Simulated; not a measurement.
## Computed scan of one atom of the cell: TiPbO3 (cubic perovskite)

Starting cell, TiPbO3 (cubic perovskite):

```
TiPbO3
1.0
    3.91924     0.00000     0.00000
    0.00000     3.91924     0.00000
    0.00000     0.00000     3.91924
Pb Ti O
1 1 3
Cartesian
  0.00000   0.00000   0.00000
  1.95962   1.95962   1.95962
  0.00000   1.95962   1.95962
  1.95962   1.95962   0.00000
  1.95962   0.00000   1.95962
```

In each cell atom 5 (O, nearest neighbour Ti at 1.960 Å; its periodic images, 3.9 Å or more away, move with it) moves by s·(1.000, 0.000, 0.000) (along Cartesian x), the rest being held.

Level of theory: PBEsol (plane waves to 420 eV, PAW, scalar-relativistic). k mesh 7×7×7 (Γ-centred), Fermi-Dirac smearing 0.05 eV. E stands for the smeared free energy. Stress and pressure are positive under compression. F∥ is the force on the atom along that direction. Spin-orbit coupling is left out, though Pb is heavy. This is a high-temperature form of TiPbO3. TiPbO3 is run without spin polarisation. TiPbO3 was relaxed with its symmetry unable to fall. The zero of ΔE is the undisplaced structure.

| s (Å) | ΔE (meV/cell) | P (GPa) | F∥ (eV/Å) |
|---|---|---|---|
| -0.590 | 695 | 1.35 | 2.720 |
| -0.472 | 419 | 0.56 | 1.984 |
| -0.354 | 222 | 0.15 | 1.361 |
| -0.236 | 94 | 0.00 | 0.834 |
| -0.118 | 23 | -0.01 | 0.387 |
| 0.000 | 0 | 0.01 | 0.000 |
| 0.118 | 23 | -0.01 | -0.387 |
| 0.236 | 94 | 0.00 | -0.834 |
| 0.354 | 222 | 0.15 | -1.361 |
| 0.472 | 419 | 0.56 | -1.984 |
| 0.590 | 695 | 1.35 | -2.720 |

Key numbers:

The energy at s = 0.590 Å is 695 meV/cell and the force along the line at s = -0.590 Å comes out as 2.72 eV/Å. The force constant k = d²E/ds² at s = 0 (finite differences) is 3.20 eV/Å². Symmetry of the curve: even: the same for both signs. Shape of the curve: a single well with its minimum at or next to zero displacement. Harmonic estimate at the end of the scan: ½ks² = 557 meV/cell against the computed 695 meV/cell, so the well is stiffer than harmonic there.

(For displaced atoms, the force is minus the slope of the energy, and its curvature is a force constant, which sets phonon frequencies.)
